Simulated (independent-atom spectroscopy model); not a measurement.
# Electron backscattering and penetration of LiH₇S₄O₁₆

Material: LiH₇S₄O₁₆, density 2.065 g/cm³ (from a DFT-relaxed cell). Monte Carlo simulation with 6000 electron tracks, free-atom Dirac elastic cross sections and the Joy-Luo stopping power; no straggling, secondaries or channelling.

Input settings:

```yaml
task: "sem"
elements: ["Li", "H", "S", "O"]
counts: [1, 7, 4, 16]
density: 2.065   # g/cm^3
beam_energy: [5, 20, 30]   # keV
tilt: 70   # deg
```

Beam tilt 70° from the normal.

```
beam (keV)  backscatter coefficient  mean exit energy / beam energy  depth holding 99 % of tracks (nm)  median deposition depth (nm)  radius holding 90 % of exits (nm)
         5                     0.43                            0.73                                310                            73                                250
        20                     0.44                            0.74                               3400                           820                               2700
        30                     0.44                            0.73                               6900                          1700                               5600
```

Run: 0.84 s of CPU time on 1 thread of Intel(R) Xeon(R) Processor @ 2.60GHz (shared host), peak memory 0.87 GiB.
